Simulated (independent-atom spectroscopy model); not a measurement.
## X-ray optical constants of BaCu₂S₂

Material: BaCu₂S₂, density 5.625 g/cm³ (from a DFT-relaxed cell). Calculated from Henke scattering factors for independent atoms, n = 1 − δ + iβ; rough below about 100 eV and near edges. The attenuation length counts photoabsorption alone, and no critical angle is given where β exceeds 0.3 δ.

```
hν (eV)          δ          β  attenuation length (μm)  critical angle (°)
    146  2.097e-02  1.192e-02                   0.0567                   –
    195  1.187e-02  8.476e-03                   0.0597                   –
    341  5.158e-03  2.449e-03                    0.118                   –
 1486.7  4.168e-04  1.445e-04                    0.459                   –
 4510.8  4.834e-05  3.953e-06                     5.53               0.563
 6930.3  2.092e-05  2.135e-06                     6.67               0.371
12398.4  6.772e-06  4.402e-07                     18.1               0.211
22162.9  2.117e-06  4.906e-08                     90.7               0.118
```

The total electron density is 1.51 per Å³.
